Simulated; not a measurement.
TlBr in space group P4_2/mmc (No. 131; Tl on 2c, Br on 2e) at seven volumes, HSE06 in a plane-wave PAW code, shape and atoms relaxed at each. One row is withheld.

```tsv
V (Å³/atom)	P (GPa)
45.691	?
47.197	0.49
48.703	0.24
50.210	0.00
51.716	-0.23
53.222	-0.44
54.729	-0.63
```

Question: Fit the shown pressures and predict the withheld one.

Answer: Third-order Birch–Murnaghan: P = (3/2)B₀(x^(7/2) − x^(5/2))[1 + (3/4)(B′ − 4)(x − 1)] with x = (V₀/V)^(2/3). Least squares on the six rows gives V₀ = 50.195 Å³/atom, B₀ = 7.756 GPa, B′ = 1.12. At V = 45.691, x = 1.0647 and P = 0.76 GPa. The run itself gave 0.80 GPa.

The cell is a constructed one: a structure type filled with these elements; neither database checked (COD, Materials Project) lists it. COD files the formula under space group No. 221. Its standing as an ambient phase is unchecked. The cell was relaxed with HSE06 under the symmetry of its start; its stability against distortions is not shown here. Spin–orbit coupling is left out wherever it is not named.

Potentials: the later of the program's two PAW sets.
